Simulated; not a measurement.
A run. Input:

Input:
```yaml
crystal:
  lattice:
    - [0.0, 2.4828872381, 2.4828872381]
    - [2.4828872381, 0.0, 2.4828872381]
    - [2.4828872381, 2.4828872381, 0.0]
  atoms:
    - { symbol: Pb, position: [0.0, 0.0, 0.0] }
kpoints:
  mp_grid: { grid: [14, 14, 14] }
hamiltonian:
  xc: r2scan
  dispersion: d4
  pseudopotentials: { kind: paw }
scf:
  occupations: { method: gaussian, width: 0.1 }
relax:
  f_tol: 0.002
  max_steps: 60
  cell: { stress_tol: 0.008 }
output: { eigenvalues: true }
```

Output (shortened):

```
Pseudopotential: Pb, paw, valence charge 14
Functional definition: r2SCAN
Crystal: 1 atoms, lattice volume = 30.613 Å³
Basis set: ecut = 500 eV, 749 PW (Γ), exchange–correlation on 108×108×108 points (64 copies of the dense FFT grid, shifted against one another)
Bands: 11, of which v1, the nominal top of the filled ones, is band 7 counted from 1 (6 counted from 0)
Symmetry: 48 space group operations
Space group: Fm-3m (ITA 225), of the structure as read, at distance tolerance 3.1e-5 Å
k-points: 104 of 2744
SCF iter   1: F=—  HF=-11920.995511 eV  |F-HF|=—  |Δ(HF+E_count)|=         —  Δρ=6.50e-3  dr2=9.19e-3  dr2_τ=6.14e-4  ethr=1.77e-3  ⟨swp⟩=5.8  Hψ=7730  notcnv=0
preconditioner: auto → none
SCF iter   2: F=—  HF=-11920.995156 eV  |F-HF|=—  |Δ(HF+E_count)|=   3.55e-4  Δρ=2.95e-3  dr2=2.09e-3  dr2_τ=5.43e-5  ethr=6.56e-5  ⟨swp⟩=3.0  Hψ=2952  notcnv=0  defer=8
SCF iter   3: F=—  HF=-11920.994824 eV  |F-HF|=—  |Δ(HF+E_count)|=   3.32e-4  Δρ=3.01e-4  dr2=2.82e-5  dr2_τ=1.82e-6  ethr=1.49e-5  ⟨swp⟩=2.0  Hψ=1805  notcnv=0  defer=8
SCF iter   4: F=—  HF=-11920.994881 eV  |F-HF|=—  |Δ(HF+E_count)|=   5.66e-5  Δρ=1.15e-4  dr2=3.41e-6  dr2_τ=1.46e-7  ethr=2.01e-7  ⟨swp⟩=3.0  Hψ=1842  notcnv=0  defer=8
SCF iter   5: F=—  HF=-11920.994884 eV  |F-HF|=—  |Δ(HF+E_count)|=   2.83e-6  Δρ=2.64e-5  dr2=1.36e-7  dr2_τ=6.37e-9  ethr=2.43e-8  ⟨swp⟩=2.2  Hψ=1755  notcnv=0  defer=8
SCF iter   6: F=-11920.994884 eV  HF=-11920.994884 eV  |F-HF|=3.22e-10  |Δ(HF+E_count)|=   7.67e-8  Δρ=3.36e-6  dr2=3.94e-9  dr2_τ=1.20e-10  ethr=7.14e-10  ⟨swp⟩=7.0  Hψ=5565  notcnv=0
SCF 1 converged in 6 iterations: F = -11920.994884 eV  dr2 = 3.94e-9
relax step   1: F+E_penalty+E_count = -11920.99488400 eV  Δ(F+E_penalty+E_count) = +0.000e0 eV  max|allowed force component| = 0.000e0 eV/Å  Δτ_max = 0.0000 Å  P = +0.150 GPa  Ω = 30.613 Å³  (6 SCF iters, dr2 threshold 1.00e-7 eV, accepted)
Crystal: 1 atoms, lattice volume = 30.718 Å³
iter 1 solved again at ethr=1.21e-8 eV; its pass at ethr=3.10e-3 eV (dr2=1.70e-6 eV) is discarded
SCF iter   1: F=—  HF=-11920.994683 eV  |F-HF|=—  |Δ(HF+E_count)|=         —  Δρ=3.87e-5  dr2=5.35e-7  dr2_τ=6.33e-5  ethr=1.21e-8  ⟨swp⟩=3.5  Hψ=10417  notcnv=0
preconditioner: auto → none
SCF iter   2: F=—  HF=-11920.994927 eV  |F-HF|=—  |Δ(HF+E_count)|=   2.44e-4  Δρ=1.90e-5  dr2=7.53e-8  dr2_τ=3.01e-9  ethr=3.82e-9  ⟨swp⟩=2.8  Hψ=1963  notcnv=0
SCF iter   3: F=-11920.994927 eV  HF=-11920.994927 eV  |F-HF|=1.95e-8  |Δ(HF+E_count)|=   4.77e-8  Δρ=7.37e-6  dr2=1.07e-8  dr2_τ=3.96e-10  ethr=4.01e-10  ⟨swp⟩=6.1  Hψ=5659  notcnv=0
SCF 2 converged in 3 iterations: F = -11920.994927 eV  dr2 = 1.07e-8
relax step   2: F+E_penalty+E_count = -11920.99492684 eV  Δ(F+E_penalty+E_count) = -4.284e-5 eV  max|allowed force component| = 0.000e0 eV/Å  Δτ_max = 0.0000 Å  P = -0.010 GPa  Ω = 30.718 Å³  energy of the carried Pulay correction = -3.061e-6 eV  (3 SCF …
Crystal: 1 atoms, lattice volume = 30.711 Å³
iter 1 solved again at ethr=3.37e-11 eV; its pass at ethr=3.10e-3 eV (dr2=4.72e-9 eV) is discarded
SCF iter   1: F=—  HF=-11920.994926 eV  |F-HF|=—  |Δ(HF+E_count)|=         —  Δρ=6.50e-6  dr2=9.68e-9  dr2_τ=2.35e-7  ethr=3.37e-11  ⟨swp⟩=3.8  Hψ=10605  notcnv=0
preconditioner: auto → none
SCF iter   2: F=—  HF=-11920.994927 eV  |F-HF|=—  |Δ(HF+E_count)|=   8.41e-7  Δρ=2.61e-6  dr2=1.47e-9  dr2_τ=1.42e-10  ethr=3.37e-11  ⟨swp⟩=2.1  Hψ=1876  notcnv=0
SCF iter   3: F=—  HF=-11920.994927 eV  |F-HF|=—  |Δ(HF+E_count)|=   4.05e-9  Δρ=1.13e-6  dr2=2.96e-10  dr2_τ=1.18e-11  ethr=1.64e-12  ⟨swp⟩=5.0  Hψ=3935  notcnv=0
SCF iter   4: F=-11920.994927 eV  HF=-11920.994927 eV  |F-HF|=5.46e-12  |Δ(HF+E_count)|=  5.89e-10  Δρ=1.06e-7  dr2=4.55e-12  dr2_τ=4.71e-13  ethr=1.64e-12  ⟨swp⟩=4.7  Hψ=3551  notcnv=0
SCF 3 converged in 4 iterations: F = -11920.994927 eV  dr2 = 4.55e-12
relax step   3: F+E_penalty+E_count = -11920.99492720 eV  Δ(F+E_penalty+E_count) = -3.605e-7 eV  max|allowed force component| = 0.000e0 eV/Å  Δτ_max = 0.0000 Å  P = +0.000 GPa  Ω = 30.711 Å³  energy of the carried Pulay correction = -2.877e-6 eV  (4 SCF …
Crystal: 1 atoms, lattice volume = 30.711 Å³
iter 1 solved again at ethr=1.29e-8 eV; its pass at ethr=3.10e-3 eV (dr2=1.80e-6 eV) is discarded
SCF iter   1: F=—  HF=-11920.994931 eV  |F-HF|=—  |Δ(HF+E_count)|=         —  Δρ=2.80e-6  dr2=1.34e-10  dr2_τ=7.50e-10  ethr=1.29e-8  ⟨swp⟩=3.3  Hψ=11276  notcnv=0
preconditioner: auto → none
SCF iter   2: F=—  HF=-11920.994931 eV  |F-HF|=—  |Δ(HF+E_count)|=   2.30e-8  Δρ=1.42e-6  dr2=3.82e-11  dr2_τ=1.13e-10  ethr=9.60e-13 (applied; sched 1.00e-12)  ⟨swp⟩=2.7  Hψ=1968  notcnv=0
SCF iter   3: F=—  HF=-11920.994931 eV  |F-HF|=—  |Δ(HF+E_count)|=   8.95e-9  Δρ=2.42e-7  dr2=1.21e-11  dr2_τ=1.35e-12  ethr=2.73e-13 (applied; sched 1.00e-12)  ⟨swp⟩=2.0  Hψ=1965  notcnv=0
SCF iter   4: F=—  HF=-11920.994931 eV  |F-HF|=—  |Δ(HF+E_count)|=  9.09e-12  Δρ=1.18e-7  dr2=3.02e-12  dr2_τ=1.56e-13  ethr=8.63e-14 (applied; sched 1.00e-12)  ⟨swp⟩=2.6  Hψ=1943  notcnv=0
SCF iter   5: F=-11920.994931 eV  HF=-11920.994931 eV  |F-HF|=3.64e-12  |Δ(HF+E_count)|=  7.28e-12  Δρ=1.30e-8  dr2=3.36e-14  dr2_τ=6.85e-15  ethr=1.00e-12  ⟨swp⟩=4.2  Hψ=5562  notcnv=0
SCF 4 converged in 5 iterations: F = -11920.994931 eV  dr2 = 3.36e-14
relax step   4: F+E_penalty+E_count = -11920.99493080 eV  Δ(F+E_penalty+E_count) = -3.603e-6 eV  max|allowed force component| = 0.000e0 eV/Å  Δτ_max = 0.0000 Å  P = +0.001 GPa  Ω = 30.711 Å³  stress off target by 5.32e-4 GPa  SCF on the basis re-selected at …
basis re-selected at this cell: Δ(F+E_penalty+E_count) = -3.603e-6 eV, ΔP = +0.000 GPa vs the last step
SCF converged after 5 iterations
Stability not checked: this state was not tested for a lower state beside it, because too few of the mixer's solves of this state at the end of the SCF gave a …
Free energy (F): -11920.994931 eV
Harris-Foulkes:  -11920.994931 eV  (|F-HF|=3.64e-12)
Internal energy: -11920.992622 eV  (E = F + TS)
E sigma→0 (E₀):  -11920.993776 eV
Entropy (-TS):   -0.002309 eV (-2.309 meV/atom)
Fermi energy:    10.754328 eV
--- Per-component energies (eV) ---
  E_band       = -47.863542
  E_kinetic    = 288.456597
  E_local      = -1025.743976  (includes V_loc(G=0)·N_el)
  E_nonlocal   = 350.319791
  E_hartree    = 408.479798
  E_xc         = -208.033262
  E_vxc        = -145.040739  (∫ρ·V_xc dr)
  E_paw        = -10433.780428  (= ΣΔE_a)
  E_vpaw       = -343.564483  (= ΣTr[D̂ρ^β])
  E_aug_tail   = 0.000020  (compensation charges beyond the density's cutoff)
  E_vtau       = 10.749646  (kinetic-family band-sum trace: ∫τ·v_τ [+ j·A + Jᵃ·Aᵃ] dr)
  E_ewald      = -1301.521237
  E_disp       = -0.135427  (pairwise vdW)
  E_core_change = 0.965502  (= ΣΔE_core)
  E_smearing   = -0.002309  (= −TS)
  E_closure    = 0.000000  (closes the sum)
  Σ components = -11920.994931   (vs F -11920.994931, Δ=0.00e0)
  [band-id]    e_kinetic+e_local+e_nonlocal+2·e_hartree+e_vxc+e_vpaw+e_augmentation_tail+e_vtau = -47.863548   (vs E_band -47.863542, Δ=-5.91e-6)
--- Forces (eV/Å), atoms counted from 1 ---
  atom   1  Pb     0.00000000     0.00000000     0.00000000
  max |Σ_I F_I| component: 0.0 eV/Å
--- Stress (GPa, compression-positive) ---
        0.000532       0.000000       0.000000
        0.000000       0.000532       0.000000
        0.000000       0.000000       0.000532
  P = ⅓ Tr σ = 0.0005 GPa (0.005 kbar)
--- Band table (eV; the first three rows and the last of 104) ---
  k-point 0: bands = ["-7.0489", "-7.0489", "-7.0489", "-6.9078", "-6.9078", "-1.4885", "18.3413", "18.3413", "18.3413", "21.0502", "22.8555"]
  k-point 1: bands = ["-7.0491", "-7.0413", "-7.0413", "-6.9083", "-6.9083", "-1.3865", "17.1518", "18.2127", "18.2127", "20.7924", "23.3442"]
  k-point 2: bands = ["-7.0503", "-7.0241", "-7.0241", "-6.9054", "-6.9054", "-1.0803", "14.9325", "17.8859", "17.8859", "20.4941", "24.1587"]
  k-point 103: bands = ["-7.0410", "-7.0403", "-6.9330", "-6.8535", "-6.7325", "3.8336", "8.7748", "9.8250", "11.1455", "21.4924", "22.2983"]
--- Relaxed structure (3 steps of the walk, 3 accepted, 1 SCFs on fresh bases) ---
  F+E_penalty+E_count = -11920.99493080 eV   max|allowed force component| = 0.000e0 eV/Å   (the final SCF, on the basis selected at the relaxed cell)
  cell:  # Å, volume = 30.7113 Å³
    - [0.0, 2.485552244727847, 2.485552244727847]
    - [2.485552244727847, 0.0, 2.485552244727847]
    - [2.485552244727847, 2.485552244727847, 0.0]
  atoms:
    - { symbol: Pb, position: [0.0, 0.0, 0.0] }
```

Cost: very roughly 40 core-seconds on shared cores.

The cell was relaxed with r²SCAN+D4 under the symmetry of its start. The pairwise dispersion correction was not fitted to metals. Scalar-relativistic: spin–orbit coupling is off unless named, which matters more the heavier the elements.

Potentials: the later of the program's two PAW sets.

The program is a plane-wave DFT code.
